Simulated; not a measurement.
Task: Each is relaxed and computed with plane-wave PAW LDA. Which is the only one with a gap?
A. LuBPd3, cubic perovskite
B. LaH3, Fm-3m (La on 4a, H on 4b, H on 8c)
C. Mg2Si, P4/nmm (Mg on 2a, Mg on 2c, Si on 2c)
D. KMgH3, cubic perovskite

Result: D, KMgH3, cubic perovskite. KMgH3: gap 2.34 eV (indirect); Mg2Si: metal; LaH3: metal; LuBPd3: metal. Not the usual ambient phase: Mg2Si, P4/nmm (Mg on 2a, Mg on 2c, Si on 2c). Standing as an ambient phase not checked: KMgH3, cubic perovskite; LaH3, Fm-3m (La on 4a, H on 4b, H on 8c); LuBPd3, cubic perovskite. All cells were relaxed under the symmetry of their starts (and spin orders); stability against distortions was not tested throughout. Rows with no word on spin ran without spin polarisation. Scalar-relativistic: spin–orbit coupling is off unless named, which matters more the heavier the elements.

Potentials: the later of the program's two PAW sets.
